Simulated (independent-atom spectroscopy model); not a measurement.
## X-ray reflectivity of SiC / Sn / In / C / SiO₂

Model calculation of the specular X-ray reflectivity by Parratt recursion with Névot-Croce roughness and Henke factors; no beam divergence or background; θ is the grazing angle of incidence, not 2θ. Photon energy 8047.8 eV; layers from the top.

```csv
layer,density (g/cm³),thickness (nm),roughness of its top (nm)
SiC,2.97,5.95,0.53
Sn,6.71,3.62,0.48
In,7.25,52.5,0.67
C,1.94,10.6,0.82
SiO₂,2.2,substrate,0.23
```

```tsv
θ (°)	log₁₀ R
0.06	-0.01
0.07	-0.01
0.08	-0.01
0.09	-0.01
0.1	-0.01
0.11	-0.01
0.12	-0.01
0.13	-0.01
0.14	-0.01
0.15	-0.02
0.16	-0.02
0.17	-0.02
0.18	-0.02
0.19	-0.02
0.2	-0.03
0.21	-0.03
0.22	-0.03
0.23	-0.04
0.24	-0.04
0.25	-0.05
0.26	-0.06
0.27	-0.06
0.28	-0.08
0.29	-0.09
0.3	-0.11
0.31	-0.13
0.32	-0.16
0.33	-0.21
0.34	-0.27
0.35	-0.38
0.36	-0.56
0.37	-0.79
0.38	-1.05
0.39	-1.36
0.4	-1.54
0.41	-1.71
0.42	-2.13
0.43	-2.66
0.44	-2.52
0.45	-2.41
```

The reflectivity stays below one half from 0.35° on. Away from its ends the grid shows 1 minimum deeper than 0.02 in log₁₀ R, and log₁₀ R is -2.4 at 0.45°.
